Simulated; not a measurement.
TiO₂:
```
TiO2
1.0
   -1.88032     1.88032     4.79275
    1.88032    -1.88032     4.79275
    1.88032     1.88032    -4.79275
Ti O
2 4
Direct
  0.50000   0.50000   0.00000
  0.25000   0.75000   0.50000
  0.29379   0.29379   0.00000
  0.04379   0.54379   0.50000
  0.45621   0.95621   0.50000
  0.70621   0.70621   0.00000
```

Relaxed with HSE06. Special points in fractions of this cell's reciprocal vectors: Γ (0.000, 0.000, 0.000); X (0.000, 0.000, 0.500); P (0.250, 0.250, 0.250); N (0.000, 0.500, 0.000); M (0.500, 0.500, -0.500); S (0.288, 0.712, -0.288); S0 (-0.288, 0.288, 0.288); R (-0.077, 0.077, 0.500); G (0.500, 0.500, -0.077).

### Question
List the band energies nearest the valence-band maximum at these points for DFT-HSE06 with PAW potentials.

### Answer
In eV from the valence-band maximum; about four levels below and three above (degenerate sets whole), none deeper than 8.9 eV; points with the same levels are listed once.

| k | below | above |
|---|---|---|
| Γ | -0.80 -0.80 -0.46 -0.46 | 3.71 4.55 5.90 5.90 |
| X | -2.17 -2.17 -0.06 -0.06 | 5.05 5.05 5.56 5.56 |
| P | -1.70 -1.70 -0.26 -0.26 | 5.29 5.29 5.32 5.32 |
| N | -2.09 -1.00 -0.89 -0.71 | 5.00 5.29 5.37 |
| M | -1.36 -1.36 -0.08 -0.08 | 4.12 4.12 5.66 5.66 |
| S | -1.30 -1.00 -0.94 -0.86 | 4.95 5.31 5.31 |
| R | -2.00 -2.00 -0.10 -0.10 | 5.02 5.02 5.50 5.50 |

Space group I4_1/amd (anatase). The HSE06 relaxation kept the symmetry of its start. The run is not spin-polarised. The hybrid was solved on a coarse mesh, the path and, where they were found, the r²SCAN edge points; its band edges are the extreme levels among these.

Potentials: the later of the program's two PAW sets.
